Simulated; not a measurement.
A run. Input:

Input:
```yaml
crystal:
  lattice:
    - [2.9750640597, 5.1466731175, 0.0]
    - [-2.9750640597, 5.1466731175, 0.0]
    - [-1.9772350958, 0.0, 5.6964461468]
  atoms:
    - { symbol: Ti, position: [0.6736614327, 0.6736614327, 0.0] }
    - { symbol: Ti, position: [0.3263385673, 0.3263385673, 0.0] }
    - { symbol: Ti, position: [0.0, 0.0, 0.0] }
    - { symbol: Ti, position: [0.5, 0.5, 0.5] }
    - { symbol: S, position: [0.4176739509, 0.9169816291, 0.2561293007] }
    - { symbol: S, position: [0.5823260491, 0.0830183709, 0.7438706993] }
    - { symbol: S, position: [0.9169816291, 0.4176739509, 0.7438706993] }
    - { symbol: S, position: [0.0830183709, 0.5823260491, 0.2561293007] }
    - { symbol: S, position: [0.7479673332, 0.2520326668, 0.2454469804] }
    - { symbol: S, position: [0.2520326668, 0.7479673332, 0.7545530196] }
kpoints:
  mp_grid: { grid: [8, 8, 7] }
  band_path:
    path:
      - [[0.0, 0.0, 0.0], [0.5, 0.5, 0.0], [0.5, 0.5, 0.5], [0.0, 0.0, 0.5], [0.0, 0.0, 0.0]]  # Γ-Y-M-A-Γ
      - [[0.0, 0.5, 0.5], [0.0, 0.0, 0.0], [0.0, 0.5, 0.0]]  # L_2-Γ-V_2
    npoints: 18
hamiltonian:
  xc: r2scan
  pseudopotentials: { kind: paw }
scf:
  n_extra_bands: 20
  convergence: { dr2_threshold: 0.0000000001 }
  occupations: { method: gaussian, width: 0.05 }
checkpoint: { write: metal.run }
output:
  forces: true
  stress: true
  eigenvalues: true
  cutoff_correction: 700 eV
  dos:
    e_range: [-15.0, 12.0]
    de: 0.05
    nscf_kmesh: { grid: [13, 13, 11] }
    projected: { site_lists: { cell: [S, Ti] } }
```

Output (shortened):

```
Pseudopotential: Ti, paw, valence charge 12
Pseudopotential: S, paw, valence charge 6
Functional definition: r2SCAN
Crystal: 10 atoms, lattice volume = 174.444 Å³
Basis set: ecut = 500 eV, 4387 PW (Γ), exchange–correlation on 180×180×180 points (64 copies of the dense FFT grid, shifted against one another)
Bands: 62, of which v1, the nominal top of the filled ones, is band 42 counted from 1 (41 counted from 0)
Symmetry: 4 space group operations
Space group: C2/m (ITA 12), of the structure as read, at distance tolerance 5.6e-5 Å
k-points: 129 of 448
SCF iter   1: F=—  HF=-15468.463656 eV  |F-HF|=—  |Δ(HF+E_count)|=         —  Δρ=1.48e-2  dr2=5.23e-1  dr2_τ=1.01e-1  ethr=1.77e-3  ⟨swp⟩=6.1  Hψ=34432  notcnv=0  defer=103
preconditioner: auto → LDOS
SCF iter   2: F=—  HF=-15468.639512 eV  |F-HF|=—  |Δ(HF+E_count)|=   1.76e-1  Δρ=6.51e-3  dr2=7.01e-2  dr2_τ=1.52e-2  ethr=6.23e-4  ⟨swp⟩=3.0  Hψ=15661  notcnv=0  defer=1705
SCF iter   3: F=—  HF=-15468.634551 eV  |F-HF|=—  |Δ(HF+E_count)|=   4.96e-3  Δρ=1.57e-3  dr2=7.72e-3  dr2_τ=2.04e-4  ethr=8.35e-5  ⟨swp⟩=3.1  Hψ=11997  notcnv=0  defer=1705
SCF iter   4: F=—  HF=-15468.633913 eV  |F-HF|=—  |Δ(HF+E_count)|=   6.38e-4  Δρ=4.48e-4  dr2=3.06e-4  dr2_τ=2.87e-5  ethr=9.19e-6  ⟨swp⟩=2.0  Hψ=8858  notcnv=0  defer=1705
SCF iter   5: F=—  HF=-15468.633801 eV  |F-HF|=—  |Δ(HF+E_count)|=   1.12e-4  Δρ=1.04e-4  dr2=2.04e-5  dr2_τ=7.60e-7  ethr=3.65e-7  ⟨swp⟩=2.0  Hψ=11087  notcnv=0  defer=1705
SCF iter   6: F=—  HF=-15468.633804 eV  |F-HF|=—  |Δ(HF+E_count)|=   2.92e-6  Δρ=4.16e-5  dr2=4.17e-6  dr2_τ=2.15e-7  ethr=2.43e-8  ⟨swp⟩=2.0  Hψ=9663  notcnv=0  defer=1705
SCF iter   7: F=—  HF=-15468.633781 eV  |F-HF|=—  |Δ(HF+E_count)|=   2.26e-5  Δρ=1.02e-5  dr2=2.97e-7  dr2_τ=5.82e-9  ethr=4.96e-9  ⟨swp⟩=2.0  Hψ=10589  notcnv=0  defer=1705
SCF iter   8: F=—  HF=-15468.633781 eV  |F-HF|=—  |Δ(HF+E_count)|=   6.06e-8  Δρ=3.34e-6  dr2=2.97e-8  dr2_τ=1.33e-9  ethr=3.53e-10  ⟨swp⟩=2.0  Hψ=8895  notcnv=0  defer=1705
SCF iter  10: F=-15468.633781 eV  HF=-15468.633781 eV  |F-HF|=1.82e-11  |Δ(HF+E_count)|=  5.55e-10  Δρ=1.89e-7  dr2=7.39e-11  dr2_τ=3.80e-12  ethr=1.00e-12  ⟨swp⟩=10.5  Hψ=43439  notcnv=0
SCF 1 converged in 10 iterations: F = -15468.633781 eV  dr2 = 7.39e-11
NSCF: frozen V_eff on 110 k-points
NSCF: frozen V_eff on 504 k-points
SCF converged after 10 iterations
Free energy (F): -15468.633781 eV
Harris-Foulkes:  -15468.633781 eV  (|F-HF|=1.82e-11)
Internal energy: -15468.626299 eV  (E = F + TS)
E sigma→0 (E₀):  -15468.630040 eV
Entropy (-TS):   -0.007482 eV (-0.748 meV/atom)
Estimated correction to a cutoff of 700 eV: -0.013506 eV
Fermi energy:    10.318109 eV
--- Per-component energies (eV) ---
  E_band       = -796.362550
  E_kinetic    = 1738.794302
  E_local      = -5125.738292  (includes V_loc(G=0)·N_el)
  E_nonlocal   = 195.579182
  E_hartree    = 2093.450796
  E_xc         = -929.357084
  E_vxc        = -1106.916846  (∫ρ·V_xc dr)
  E_paw        = -7882.068911  (= ΣΔE_a)
  E_vpaw       = -747.487694  (= ΣTr[D̂ρ^β])
  E_aug_tail   = 0.000375  (compensation charges beyond the density's cutoff)
  E_vtau       = 62.504882  (kinetic-family band-sum trace: ∫τ·v_τ [+ j·A + Jᵃ·Aᵃ] dr)
  E_ewald      = -5557.614238
  E_core_change = -1.672429  (= ΣΔE_core)
  E_smearing   = -0.007482  (= −TS)
  E_closure    = 0.000000  (closes the sum)
  Σ components = -15468.633781   (vs F -15468.633781, Δ=0.00e0)
  [band-id]    e_kinetic+e_local+e_nonlocal+2·e_hartree+e_vxc+e_vpaw+e_augmentation_tail+e_vtau = -796.362499   (vs E_band -796.362550, Δ=5.08e-5)
--- Forces (eV/Å), atoms counted from 1 ---
  atom   1  Ti     0.00000000    -0.00097788     0.00000000
  atom   2  Ti     0.00000000     0.00097788     0.00000000
  atom   3  Ti     0.00000000     0.00000000     0.00000000
  atom   4  Ti     0.00000000     0.00000000     0.00000000
  atom   5  S     -0.00050343    -0.00041688     0.00021869
  atom   6  S      0.00050343     0.00041688    -0.00021869
  atom   7  S      0.00050343    -0.00041688    -0.00021869
  atom   8  S     -0.00050343     0.00041688     0.00021869
  atom   9  S     -0.00059210     0.00000000    -0.00074777
  atom  10  S      0.00059210     0.00000000     0.00074777
  max |Σ_I F_I| component: 2.17e-19 eV/Å
--- Stress (GPa, compression-positive) ---
        0.005635       0.000000      -0.006097
        0.000000      -0.004850       0.000000
       -0.006097       0.000000      -0.000235
  P = ⅓ Tr σ = 0.0002 GPa (0.002 kbar)
--- Band table (eV; the first three rows and the last of 129) ---
  k-point 0: bands = ["-50.0836", "-49.9990", "-49.9380", "-49.9296", "-25.3977", "-25.3384", "-25.2626", "-25.2416", "-25.2321", "-25.2112", "-25.1782", "-25.1374", "-25.1125", "-25.1111", "-25.0775", "-25.0732", "-5.3184", "-3.5476", "-3.4843", "-3.4261", …
  k-point 1: bands = ["-50.0835", "-49.9990", "-49.9381", "-49.9296", "-25.3964", "-25.3386", "-25.2625", "-25.2411", "-25.2309", "-25.2126", "-25.1780", "-25.1392", "-25.1128", "-25.1111", "-25.0768", "-25.0736", "-5.2546", "-3.6621", "-3.4837", "-3.4203", …
  k-point 2: bands = ["-50.0835", "-49.9990", "-49.9381", "-49.9296", "-25.3934", "-25.3392", "-25.2622", "-25.2397", "-25.2283", "-25.2158", "-25.1776", "-25.1432", "-25.1135", "-25.1111", "-25.0754", "-25.0746", "-5.0728", "-3.9503", "-3.4825", "-3.4158", …
  k-point 128: bands = ["-50.0834", "-49.9984", "-49.9371", "-49.9313", "-25.3915", "-25.3452", "-25.2601", "-25.2383", "-25.2140", "-25.2135", "-25.1778", "-25.1363", "-25.1307", "-25.1110", "-25.0807", "-25.0758", "-4.1004", "-4.0800", "-3.8473", "-3.8096", …
```

Cost: very roughly 16 core-minutes on shared cores.

The first step of the workflow began from a Materials Project structure, measured or hypothetical; the Crystallography Open Database copy checked does not list it. Whether it is the stable phase at ambient conditions was not checked. Symmetry was held in the r²SCAN relaxation; its stability against distortions is not shown here. The run is not spin-polarised.

Potentials: the later of the program's two PAW sets.

The program is a plane-wave DFT code.
